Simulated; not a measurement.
# Molecular dynamics: LuBPd₃

Launch command:

```bash
dft run input.yaml --threads 2 --pin off --max-ram 2560MiB --backend cpu --events-out ev --progress --plain --runs-dir out
```

Input:

```yaml
crystal:
  lattice:
    - [4.116996, 0.0, 0.0]
    - [0.0, 4.116996, 0.0]
    - [0.0, 0.0, 4.116996]
  atoms:
    - { symbol: Pd, position: [0.0, 0.5, 0.5] }
    - { symbol: Pd, position: [0.5, 0.0, 0.5] }
    - { symbol: Pd, position: [0.5, 0.5, 0.0] }
    - { symbol: Lu, position: [0.0, 0.0, 0.0] }
    - { symbol: B, position: [0.5, 0.5, 0.5] }
kpoints:
  mp_grid: { grid: [4, 3, 5] }
magnetization:
  spin_polarized: false
scf:
  occupations: { method: fermi_dirac, width: 0.1 }
  max_iter: 100
hamiltonian:
  pseudopotentials: { kind: paw }
  xc: pbe
basis:
  ecutwfc: 420
md:
  timestep: 1.0
  n_steps: 8
  ensemble: nve
  temperature: 600.0
  initial_velocities: maxwell_boltzmann
  seed: 790586
```

Origin of the cell: a database entry, scaled a little.

Output (shortened):

```
SCF iter   1: F=—  HF=-35809.505267 eV  Δρ=4.29e-3  dr2=1.34e-2  defer=1
SCF iter   2: F=—  HF=-35809.498657 eV  Δρ=2.20e-3  dr2=4.63e-3  defer=1
SCF iter   3: F=—  HF=-35809.497950 eV  Δρ=5.16e-4  dr2=3.97e-4  defer=1
SCF iter   4: F=—  HF=-35809.497848 eV  Δρ=3.71e-4  dr2=1.09e-4  defer=1
SCF iter   5: F=—  HF=-35809.497770 eV  Δρ=1.75e-4  dr2=3.38e-5  defer=1
SCF iter   6: F=—  HF=-35809.497800 eV  Δρ=4.82e-5  dr2=2.80e-6  defer=1
SCF iter   7: F=—  HF=-35809.497799 eV  Δρ=1.12e-5  dr2=2.04e-7  defer=1
SCF iter   8: F=-35809.497799 eV  HF=-35809.497799 eV  Δρ=2.54e-6  dr2=8.23e-9
md step     0: t =     0.00 fs  T =   600.0 K  F+E_penalty+E_count = -35809.497799 eV  E_kin = 0.310224 eV  conserved = -35809.187575 eV  (8 SCF iters)
md step     1: t =     1.00 fs  T =   597.3 K  F+E_penalty+E_count = -35809.496421 eV  E_kin = 0.308849 eV  conserved = -35809.187571 eV  (7 SCF iters)
md step     2: t =     2.00 fs  T =   589.5 K  F+E_penalty+E_count = -35809.492346 eV  E_kin = 0.304784 eV  conserved = -35809.187561 eV  (7 SCF iters)
md step     3: t =     3.00 fs  T =   576.7 K  F+E_penalty+E_count = -35809.485746 eV  E_kin = 0.298202 eV  conserved = -35809.187544 eV  (7 SCF iters)
md step     4: t =     4.00 fs  T =   559.7 K  F+E_penalty+E_count = -35809.476907 eV  E_kin = 0.289386 eV  conserved = -35809.187521 eV  (7 SCF iters)
md step     5: t =     5.00 fs  T =   539.1 K  F+E_penalty+E_count = -35809.466214 eV  E_kin = 0.278722 eV  conserved = -35809.187493 eV  (7 SCF iters)
md step     6: t =     6.00 fs  T =   515.8 K  F+E_penalty+E_count = -35809.454141 eV  E_kin = 0.266683 eV  conserved = -35809.187458 eV  (6 SCF iters)
md step     7: t =     7.00 fs  T =   490.9 K  F+E_penalty+E_count = -35809.441231 eV  E_kin = 0.253810 eV  conserved = -35809.187421 eV  (7 SCF iters)
md step     8: t =     8.00 fs  T =   465.5 K  F+E_penalty+E_count = -35809.428074 eV  E_kin = 0.240690 eV  conserved = -35809.187384 eV  (7 SCF iters)
SCF 9 converged in 7 iterations: F = -35809.428074 eV  dr2 = 7.07e-9
SCF converged after 7 iterations
Free energy (F): -35809.428074 eV
Harris-Foulkes:  -35809.428074 eV  (|F-HF|=3.73e-9)
[… 18 lines left out …]
  Σ components = -35809.428074   (vs F -35809.428074, Δ=0.00e0)
--- Forces (eV/Å), atoms counted from 1 ---
  atom   1  Pd     0.286635    -0.142345     0.194757
  atom   2  Pd    -0.101071     0.090435     0.292789
  atom   3  Pd    -0.116937    -0.032785    -1.553863
  atom   4  Lu     0.154177     0.130882    -0.163756
  atom   5  B     -0.222840    -0.046201     1.230188
  max |Σ_I F_I| component: 1.15e-4 eV/Å
--- MD trajectory: 8 steps, t = 0.0 → 8.0 fs ---
  final state: T = 465.5 K   F+E_penalty+E_count = -35809.428074 eV   E_kin = 0.240690 eV
  conserved energy: peak-to-peak 1.910e-4 eV (3.821e-5 eV/atom) over 8.0 fs
```

Self-consistency was reached.

The input was spoiled on purpose: a mesh that breaks the symmetry.

The run took 53 s on 2 threads of Intel(R) Xeon(R) Platinum 8259CL CPU @ 2.50GHz (Skylake/Cascade Lake), on a shared host, peak memory 0.53 GiB, from the program's own first density.
